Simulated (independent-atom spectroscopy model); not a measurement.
# X-ray reflectivity of Cu / PbS / BaTiO₃ / SrTiO₃

Calculated: specular X-ray reflectivity by Parratt recursion with Névot-Croce roughness and Henke factors; no beam divergence or background; θ is the grazing angle of incidence, not 2θ. Photon energy 6930.3 eV; layers from the top.

```csv
layer,density (g/cm³),thickness (nm),roughness of its top (nm)
Cu,7.88,6.55,0.78
PbS,7.35,22.7,0.77
BaTiO₃,5.72,1.77,0.59
SrTiO₃,5.12,substrate,0.59
```

```
θ (°)  log₁₀ R
 0.09    -0.01
 0.13    -0.01
 0.17    -0.01
 0.21    -0.02
 0.25    -0.02
 0.29    -0.03
 0.33    -0.04
 0.37    -0.07
 0.41    -0.19
 0.45    -0.49
 0.49    -0.67
 0.53    -1.00
 0.57    -1.21
 0.61    -1.34
 0.65    -1.70
 0.69    -1.98
 0.73    -2.01
 0.77    -2.26
 0.81    -2.68
 0.85    -2.63
 0.89    -2.59
 0.93    -2.85
 0.97    -3.01
 1.01    -2.84
 1.05    -2.85
 1.09    -3.08
 1.13    -3.23
 1.17    -3.14
 1.21    -3.17
 1.25    -3.41
 1.29    -3.66
 1.33    -3.65
 1.37    -3.67
 1.41    -3.92
 1.45    -4.27
 1.49    -4.27
 1.53    -4.24
 1.57    -4.44
 1.61    -4.73
 1.65    -4.66
```

The reflectivity stays below one half from 0.45° on. Away from its ends the grid shows 5 minima deeper than 0.02 in log₁₀ R, and log₁₀ R is -4.7 at 1.65°.
